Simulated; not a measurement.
### Question
Monolayer ISi (capped honeycomb (chair)-type, P-3m1 in the vacuum cell, 4 atoms) is relaxed with plane-wave PAW r²SCAN+D4. What in-plane lattice and thickness result?

### Answer
a = 4.020 Å; 5.60 Å between the outermost nuclei.

Band gap: 0.97 eV (direct). Valence-band maximum: at Γ. Conduction-band minimum: at Γ. Ionisation potential (Kohn–Sham): 4.84 eV. Electron affinity (Kohn–Sham): 3.87 eV. Electron effective mass, in the valley at Γ: 0.14 mₑ. Hole effective mass, in the valley at Γ: band 1: 1.3 mₑ; band 2: 0.19 mₑ. Electron effective mass with spin–orbit coupling, in the valley at Γ: 0.13 mₑ. Gap with spin–orbit coupling: 0.70 eV.

The layer was typed in or built on a layer type; whether it exists free-standing was not checked. The r²SCAN+D4 relaxation kept the symmetry of its start; its stability against distortions is not shown here. Scalar-relativistic: spin–orbit coupling is off unless named, which matters more the heavier the elements.

Potentials: the later of the program's two PAW sets.
